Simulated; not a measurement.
# BaMg₂P₂: vacancy migration on the Ba sublattice

Theory: DFT PBE, scalar-relativistic, plane waves, PAW. Settings: plane waves to 420 eV, k-mesh 4×4×4 (Γ-centred), Gaussian smearing 0.05 eV. No spin polarisation.

The perfect supercell:

```xyz
20
Lattice="4.3830 -7.5916 0.0000 8.7660 0.0000 0.0000 2.1915 -3.7958 7.5967" Properties=species:S:1:pos:R:3 pbc="T T T"
Ba    0.0000    0.0000    0.0000
Ba    2.1915   -3.7958    0.0000
Ba    4.3830    0.0000    0.0000
Ba    6.5745   -3.7958    0.0000
Mg    4.3830   -2.5305    2.8630
Mg    6.5745   -6.3263    2.8630
Mg    8.7660   -2.5305    2.8630
Mg   10.9575   -6.3263    2.8630
Mg    6.5745   -8.8568    4.7338
Mg    4.3830   -5.0611    4.7338
Mg   10.9575   -8.8568    4.7338
Mg    8.7660   -5.0611    4.7338
P     8.7660  -10.1221    5.5025
P     6.5745   -6.3263    5.5025
P    13.1490  -10.1221    5.5025
P    10.9575   -6.3263    5.5025
P     2.1915   -1.2653    2.0943
P     4.3830   -5.0611    2.0943
P     6.5745   -1.2653    2.0943
P     8.7660   -5.0611    2.0943
```

Atom 1 (Ba) is removed, leaving a vacancy of charge -2 (uniform background), and atom 2 jumps 4.38 Å into it. The vacancy and the half-way point are each relaxed at fixed cell, keeping their symmetry. The supercell is small, and one in 4 of its Ba atoms is missing. It repeats after two jumps, so the jumping atom has a vacancy on both sides, which can shift the barrier from that beside a lone vacancy.

(1) How high does the half-way point lie?

Answers

(1) 2.02 eV above the relaxed vacancy, with the jumping atom 0.00 Å off the straight line, where the cell's symmetry pins it, so a bent path, which could be lower, wasn't tried. This is the barrier if that point is a first-order saddle, which wasn't checked.

Cost: 2 runs of about 21 core-minutes in all, on Arm Neoverse V1 (shared hosts).